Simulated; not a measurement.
A: BaTiO₃ (tetragonal-perovskite type, space group P4mm), a = 3.985 Å, b = 3.985 Å, c = 4.201 Å, α = 90.00°, β = 90.00°, γ = 90.00°
B: BiRh (NiAs type), a = b = 4.1748 Å, c = 5.7240 Å, α = β = 90.00°, γ = 120.00°
C: Se (trigonal-Se type, space group P3_121), a = b = 4.5345 Å, c = 5.0415 Å, α = β = 90.00°, γ = 120.00°
D: Hf (hcp, Mg type), a = b = 3.2042 Å, c = 5.0691 Å, α = β = 90.00°, γ = 120.00°
E: LiGaIr (space group P6_3/mmc), a = b = 4.0812 Å, c = 5.4659 Å, α = β = 90.00°, γ = 120.00°

Scan: energy over volume and axial ratio (atoms clamped). One method and one kind of scan serve all of them; meshes and ranges differ. All were relaxed with their symmetry unable to fall. BaTiO3 is run without spin polarisation. BiRh is run without spin polarisation. Hf is run without spin polarisation. LiGaIr is run without spin polarisation. Spin-orbit coupling is left out. This structure of LiGaIr comes from the Materials Project and wasn't matched to a measured cell, so whether it has been observed is unchecked.

Put the candidates in order of modulus against c/a change at fixed volume, (3/4V)·∂²E/∂(ln c/a)² (fitted), lowest first, for PBE (plane waves to 420 eV, PAW, scalar-relativistic).

C (19 GPa), B (50 GPa), D (62 GPa), A (85 GPa), E (104 GPa)

(A scan under strain: stresses follow from slopes of the energy per volume, elastic moduli from its curvatures.)
